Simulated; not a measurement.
AcSb in the NiAs-type structure

Computed with an electronic-structure code (plane waves, PAW, 600 eV cutoff): PBE, scalar-relativistic, no spin polarisation, Γ-centred 8×8×4 mesh, 0.05 eV Gaussian smearing. The datasets are the program's generated set soft_2.

```xyz
4
Lattice="4.7336 0.0000 0.0000 -2.3668 4.0994 0.0000 0.0000 0.0000 8.3111" Properties=species:S:1:pos:R:3 pbc="T T T"
Ac    0.0000    0.0000    0.0000
Ac    0.0000    0.0000    4.1556
Sb    0.0000    2.7329    2.0778
Sb    2.3668    1.3665    6.2334
```

This is a trial structure made by placing the elements on a prototype's sites, so it needn't be the stable form.

**Question.** Which orbitals carry the states at the Fermi level, and how many states are there?

**Answer.** Within 0.1 eV of it: Ac 6d 48 %, Sb 5p 40 %, Ac 5f 11 % (shares among the projected shells). The density of states at the Fermi level is about 0.17 states/eV per cell, averaged over 0.3 eV.

Density of states (tetrahedra, averaged over 0.3 eV; states/eV per cell of 4 atoms; energy in eV from the Fermi level; projections on Löwdin-orthogonalised atomic orbitals, summed over sites):

```
    E  total  Ac 5f  Ac 6d  Sb 5p  Ac 7s  Sb 5s
-7.60    0.2    0.0    0.0    0.0    0.0    0.2
-7.30    0.0    0.0    0.0    0.0    0.0    0.0
-7.00    0.0    0.0    0.0    0.0    0.0    0.0
-6.70    0.0    0.0    0.0    0.0    0.0    0.0
-6.40    0.0    0.0    0.0    0.0    0.0    0.0
-6.10    0.0    0.0    0.0    0.0    0.0    0.0
-5.80    0.0    0.0    0.0    0.0    0.0    0.0
-5.50    0.0    0.0    0.0    0.0    0.0    0.0
-5.20    0.0    0.0    0.0    0.0    0.0    0.0
-4.90    0.0    0.0    0.0    0.0    0.0    0.0
-4.60    0.0    0.0    0.0    0.0    0.0    0.0
-4.30    0.0    0.0    0.0    0.0    0.0    0.0
-4.00    0.0    0.0    0.0    0.0    0.0    0.0
-3.70    0.0    0.0    0.0    0.0    0.0    0.0
-3.40    0.0    0.0    0.0    0.0    0.0    0.0
-3.10    0.8    0.0    0.2    0.4    0.2    0.0
-2.80    2.4    0.1    0.6    1.2    0.5    0.0
-2.50    4.0    0.1    0.9    2.1    0.7    0.0
-2.20    3.6    0.1    0.9    2.0    0.5    0.0
-1.90    3.2    0.1    1.0    1.8    0.2    0.0
-1.60    4.4    0.2    1.5    2.4    0.1    0.0
-1.30    8.2    0.4    2.6    4.9    0.1    0.1
-1.00    6.1    0.3    1.5    3.9    0.1    0.0
-0.70    5.8    0.4    1.3    3.8    0.0    0.0
-0.40    1.5    0.2    0.3    1.0    0.0    0.0
-0.10    0.2    0.0    0.0    0.1    0.0    0.0
 0.20    0.7    0.0    0.6    0.1    0.0    0.0
 0.50    1.7    0.1    1.4    0.1    0.0    0.0
 0.80    1.8    0.1    1.4    0.1    0.0    0.0
 1.10    2.1    0.2    1.7    0.1    0.0    0.0
 1.40    2.9    0.3    2.2    0.2    0.1    0.0
 1.70    4.4    0.4    3.3    0.3    0.2    0.0
 2.00    4.2    0.5    3.1    0.3    0.1    0.0
 2.30    4.2    0.7    2.9    0.3    0.2    0.0
 2.60    4.3    1.0    2.5    0.2    0.3    0.1
 2.90    4.9    1.2    2.6    0.2    0.4    0.2
 3.20    6.4    1.8    3.2    0.3    0.5    0.2
 3.50    6.9    2.4    3.0    0.3    0.4    0.2
 3.80    7.3    2.9    3.0    0.4    0.5    0.1
 4.10    7.9    4.0    2.6    0.4    0.3    0.2
 4.40   10.4    6.3    2.7    0.4    0.4    0.2
 4.70   12.3    8.6    2.2    0.4    0.4    0.2
 5.00   17.5   13.8    2.3    0.3    0.4    0.3
 5.30   25.6   21.7    2.0    0.4    0.5    0.6
```

Formal charges Ac³⁺, Sb³⁻ balance and leave closed shells on every ion, yet the run finds no gap: the anions' valence bands overlap the cations' empty bands by 0.2 eV on the mesh. Semilocal functionals make gaps too small, by up to about 1 eV in such compounds, so the real crystal may have a narrow gap or be a semimetal.

These numbers lack spin–orbit coupling.

Timing: the PBE single point behind this (4 atoms in its input) needed 1.9 min of wall time on 2 threads (processor not recorded). The program was a development build.
